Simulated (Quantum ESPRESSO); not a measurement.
## PSi2Ge4Al (input and log of a self-consistent run)

Computed values, not a measurement. The program is pw.x of Quantum ESPRESSO 7.5 (plane-wave density functional theory). The cell is made up: 8 atoms on a zincblende/diamond lattice, with randomly drawn elements, strain and displacements, not relaxed. PseudoDojo standard norm-conserving files (v0.5 for PBE, v0.4.1 for LDA and PBEsol) set the functional; there is no spin polarisation, spin-orbit coupling or dispersion term, and the masses in the input are unused placeholders.

Input:

```
&control calculation='scf', pseudo_dir='./dojo.nc.sr.pbe.v0_5.standard.upf', outdir='./o', disk_io='medium', tprnfor=.true., tstress=.true. /
&system ibrav=0, nat=8, ntyp=4, nbnd=46, ecutwfc=77.98206166, nosym=.true., tot_charge=0,
 occupations='smearing', smearing='fd', degauss=0.0073498644
/
&electrons conv_thr=7.350e-09, electron_maxstep=60, /
ATOMIC_SPECIES
Al 1.0 Al.upf
Ge 1.0 Ge.upf
P 1.0 P.upf
Si 1.0 Si.upf
CELL_PARAMETERS angstrom
5.8225 -0.0149 -0.045
-0.0149 5.8021 0.0292
-0.0442 0.0287 5.9052
ATOMIC_POSITIONS angstrom
P -0.084 -0.0015 0.0338
Si -0.0352 2.963 2.987
Ge 2.9074 -0.0255 2.8805
Ge 2.9725 2.853 -0.0209
Ge 1.4876 1.4151 1.3818
Si 1.3991 4.3241 4.3664
Al 4.3718 1.4255 4.3753
Ge 4.3818 4.3812 1.4989
K_POINTS automatic
6 6 6 1 1 1
```

The log is shortened where brackets say so; the opening notice, blank lines, dates and the lines on written files are dropped, and the path of the files is cut. It prints rydbergs, bohrs and kilobars, and counts compression as positive stress.

```
     Program PWSCF v.7.5
     Parallel version (MPI & OpenMP), running on       1 processor cores
     Number of MPI processes:                 1
     Threads/MPI process:                     1
     [start-up lines left out]
     bravais-lattice index     =            0
     lattice parameter (alat)  =      11.0033  a.u.
     unit-cell volume          =    1346.1312 (a.u.)^3
     number of atoms/cell      =            8
     number of atomic types    =            4
     number of electrons       =        72.00
     number of Kohn-Sham states=           46
     kinetic-energy cutoff     =      77.9821  Ry
     charge density cutoff     =     311.9282  Ry
     scf convergence threshold =      7.3E-09
     mixing beta               =       0.7000
     number of iterations used =            8  plain     mixing
     Exchange-correlation= PBE
                           (   1   4   3   4   0   0   0)
     [axes and pseudopotential details left out]
   Cartesian axes
     site n.     atom                  positions (alat units)
         1        P      tau(   1) = (  -0.0144263  -0.0002576   0.0058049  )
         2        Si     tau(   2) = (  -0.0060453   0.5088711   0.5129929  )
         3        Ge     tau(   3) = (   0.4993222  -0.0043794   0.4947024  )
         4        Ge     tau(   4) = (   0.5105026   0.4899795  -0.0035894  )
         5        Ge     tau(   5) = (   0.2554832   0.2430319   0.2373129  )
         6        Si     tau(   6) = (   0.2402840   0.7426289   0.7498936  )
         7        Al     tau(   7) = (   0.7508210   0.2448180   0.7514221  )
         8        Ge     tau(   8) = (   0.7525384   0.7524353   0.2574238  )
     number of k points=   108  Fermi-Dirac smearing, width (Ry)=  0.0073
     Number of k-points >= 100: set verbosity='high' to print them.
     Dense  grid:   125273 G-vectors     FFT dimensions: (  64,  64,  64)
     Estimated max dynamical RAM per process >     177.05 MB
     Initial potential from superposition of free atoms
     starting charge      71.9929, renormalised to      72.0000
     Starting wfcs are   52 randomized atomic wfcs
     total cpu time spent up to now is       60.2 secs
     per-process dynamical memory:   104.2 Mb
     Self-consistent Calculation
     iteration #  1     ecut=    77.98 Ry     beta= 0.70
     Davidson diagonalization with overlap
     ethr =  1.00E-02,  avg # of iterations =  3.3
     Threshold (ethr) on eigenvalues was too large:
     Diagonalizing with lowered threshold
     Davidson diagonalization with overlap
     ethr =  2.14E-04,  avg # of iterations =  6.2
     total cpu time spent up to now is      372.0 secs
     total energy              =    -749.91079133 Ry
     estimated scf accuracy    <       0.16891902 Ry
     iteration #  2     ecut=    77.98 Ry     beta= 0.70
     Davidson diagonalization with overlap
     ethr =  2.35E-04,  avg # of iterations =  2.2
     total cpu time spent up to now is      503.9 secs
     total energy              =    -749.91743948 Ry
     estimated scf accuracy    <       0.04058019 Ry
     iteration #  3     ecut=    77.98 Ry     beta= 0.70
     Davidson diagonalization with overlap
     ethr =  5.64E-05,  avg # of iterations =  2.8
     total cpu time spent up to now is      626.9 secs
     total energy              =    -749.92747739 Ry
     estimated scf accuracy    <       0.01956051 Ry
     iteration #  4     ecut=    77.98 Ry     beta= 0.70
     Davidson diagonalization with overlap
     ethr =  2.72E-05,  avg # of iterations =  3.2
     total cpu time spent up to now is      741.1 secs
     total energy              =    -749.93121391 Ry
     estimated scf accuracy    <       0.00154623 Ry
     iteration #  5     ecut=    77.98 Ry     beta= 0.70
     Davidson diagonalization with overlap
     ethr =  2.15E-06,  avg # of iterations =  8.2
     total cpu time spent up to now is      897.4 secs
     total energy              =    -749.93158247 Ry
     estimated scf accuracy    <       0.00014818 Ry
     iteration #  6     ecut=    77.98 Ry     beta= 0.70
     Davidson diagonalization with overlap
     ethr =  2.06E-07,  avg # of iterations =  2.4
     total cpu time spent up to now is     1013.0 secs
     total energy              =    -749.93162081 Ry
     estimated scf accuracy    <       0.00001402 Ry
     iteration #  7     ecut=    77.98 Ry     beta= 0.70
     Davidson diagonalization with overlap
     ethr =  1.95E-08,  avg # of iterations =  2.3
     total cpu time spent up to now is     1131.7 secs
     total energy              =    -749.93162382 Ry
     estimated scf accuracy    <       0.00000138 Ry
     iteration #  8     ecut=    77.98 Ry     beta= 0.70
     Davidson diagonalization with overlap
     ethr =  1.91E-09,  avg # of iterations =  3.5
     total cpu time spent up to now is     1234.1 secs
     total energy              =    -749.93162422 Ry
     estimated scf accuracy    <       0.00000023 Ry
     iteration #  9     ecut=    77.98 Ry     beta= 0.70
     Davidson diagonalization with overlap
     ethr =  3.17E-10,  avg # of iterations =  2.0
     total cpu time spent up to now is     1330.3 secs
     total energy              =    -749.93162429 Ry
     estimated scf accuracy    <       0.00000002 Ry
     iteration # 10     ecut=    77.98 Ry     beta= 0.70
     Davidson diagonalization with overlap
     ethr =  2.56E-11,  avg # of iterations =  3.5
     total cpu time spent up to now is     1453.7 secs
     End of self-consistent calculation
     [lines on levels left out]
!    total energy              =    -749.93162430 Ry
     estimated scf accuracy    <          5.1E-09 Ry
     smearing contrib. (-TS)   =      -0.00169796 Ry
     internal energy E=F+TS    =    -749.92992633 Ry
     The total energy is F=E-TS. E is the sum of the following terms:
     one-electron contribution =    -492.48324232 Ry
     hartree contribution      =     285.14641687 Ry
     xc contribution           =    -186.48647756 Ry
     ewald contribution        =    -356.10662333 Ry
     convergence has been achieved in  10 iterations
     Forces acting on atoms (cartesian axes, Ry/au):
     atom    1 type  3   force =     0.03364597   -0.00798834   -0.02551371
     atom    2 type  4   force =     0.01493750   -0.02130403   -0.00720796
     atom    3 type  2   force =    -0.01413517    0.00869922    0.02617730
     atom    4 type  2   force =    -0.00830776    0.01689715   -0.02712146
     atom    5 type  2   force =    -0.02655709    0.01509745    0.02578717
     atom    6 type  4   force =     0.00638505    0.00390011    0.01870283
     atom    7 type  1   force =    -0.00236096    0.00725806   -0.00368686
     atom    8 type  2   force =    -0.00360753   -0.02255961   -0.00713731
     Total force =     0.085295     Total SCF correction =     0.000375
     Computing stress (Cartesian axis) and pressure
          total   stress  (Ry/bohr**3)                   (kbar)     P=      -51.24
  -0.00033990   0.00004026   0.00001918          -50.00        5.92        2.82
   0.00004026  -0.00031091  -0.00003359            5.92      -45.74       -4.94
   0.00001918  -0.00003359  -0.00039416            2.82       -4.94      -57.98
     init_run     :     52.06s CPU     60.06s WALL (       1 calls)
     electrons    :   1300.04s CPU   1393.44s WALL (       1 calls)
     forces       :     15.97s CPU     16.14s WALL (       1 calls)
     stress       :     59.59s CPU     59.83s WALL (       1 calls)
     [timing details left out]
     PWSCF        :  23m48.12s CPU  25m31.05s WALL
     JOB DONE.
```

In other units: free energy -10203.340 eV for the cell, pressure -5.12 GPa, largest force component 0.865 eV/Å. A rerun of the same cell at another strain at 1347 eV and a 8 x 8 x 8 mesh moved values by no more than 0.003 eV in energy, 0.02 GPa in stress and 0.004 eV/Å in force.